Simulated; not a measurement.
**Calculated with an electronic-structure code: ZnC2O2, single run**

Launch command:

```bash
dft run input.yaml --threads 1 --pin off --max-ram 2560MiB --backend cpu --events-out ev --progress --plain --runs-dir out
```

Input:

```yaml
crystal:
  lattice:
    - [6.17117081, 0.0, 0.0]
    - [-3.08558446, 5.34439296, 0.0]
    - [0.0, 0.0, 9.09057465]
  atoms:
    - { symbol: Zn, position: [0.0, 0.0, 0.0] }
    - { symbol: O, position: [0.3333, 0.6667, 0.2153] }
    - { symbol: O, position: [0.6667, 0.3333, 0.7847] }
    - { symbol: C, position: [0.3333, 0.6667, 0.4537] }
    - { symbol: C, position: [0.6667, 0.3333, 0.5463] }
  symmetry: { tolerance: 0.0003 }
kpoints:
  mp_grid: { grid: [6, 6, 4], shift: [0, 0, 0] }
magnetization:
  spin_polarized: false
scf:
  occupations: { method: fermi_dirac }
  max_iter: 80
hamiltonian:
  pseudopotentials: { kind: paw }
  xc: pbe
basis:
  ecutwfc: 420
output:
  forces: true
  stress: true
  eigenvalues: true
```

Origin of the cell: a known structure type with other elements, at an estimated volume, so it need not be a known compound.

The smearing width isn't typed, so it takes its default of 0.1 eV.

Output (shortened):

```
SCF iter   1: F=—  HF=-4932.657028 eV  Δρ=5.62e-2  dr2=2.69e1
SCF iter   2: F=—  HF=-4931.777579 eV  Δρ=2.58e-2  dr2=3.36e0
SCF iter   3: F=—  HF=-4931.850420 eV  Δρ=4.03e-3  dr2=6.50e-2
SCF iter   4: F=—  HF=-4931.906558 eV  Δρ=1.84e-3  dr2=1.14e-2
SCF iter   5: F=—  HF=-4931.905155 eV  Δρ=7.42e-4  dr2=4.89e-3
SCF iter   6: F=—  HF=-4931.905172 eV  Δρ=1.21e-4  dr2=5.28e-5
SCF iter   7: F=—  HF=-4931.905298 eV  Δρ=2.81e-5  dr2=8.07e-6
SCF iter   8: F=—  HF=-4931.905301 eV  Δρ=9.62e-6  dr2=6.28e-7
SCF iter   9: F=-4931.905301 eV  HF=-4931.905301 eV  Δρ=1.67e-6  dr2=1.63e-8
SCF 1 converged in 9 iterations: F = -4931.905301 eV  dr2 = 1.63e-8
SCF converged after 9 iterations
Free energy (F): -4931.905301 eV
Harris-Foulkes:  -4931.905301 eV  (|F-HF|=5.75e-9)
Internal energy: -4931.696387 eV  (E = F + TS)
E sigma→0 (E₀):  -4931.800844 eV
Entropy (-TS):   -0.208914 eV (-41.783 meV/atom)
[… 17 lines left out …]
  atom   1  Zn     0.000000     0.000000     0.000000
  atom   2  O     -0.000000    -0.000000     5.828566
  atom   3  O      0.000000     0.000000    -5.828566
  atom   4  C      0.000000     0.000000    -5.787192
  atom   5  C     -0.000000    -0.000000     5.787192
  max |Σ_I F_I| component: 1.78e-15 eV/Å
--- Stress (GPa, compression-positive) ---
       -0.797556       0.000000       0.000000
        0.000000      -0.797556       0.000000
        0.000000       0.000000     -14.054831
  P = ⅓ Tr σ = -5.2166 GPa (-52.166 kbar)
```

Question: What went wrong?

Answer: It holds a lattice typed in bohr: `crystal.lattice` scaled. The calculation finished and met its thresholds. Its numbers aren't properties of the system.

Time: 12 s on 1 thread of AMD EPYC 7R43 64-Core Processor (Zen 3) (shared host), peak memory 0.57 GiB, from the program's own first density.
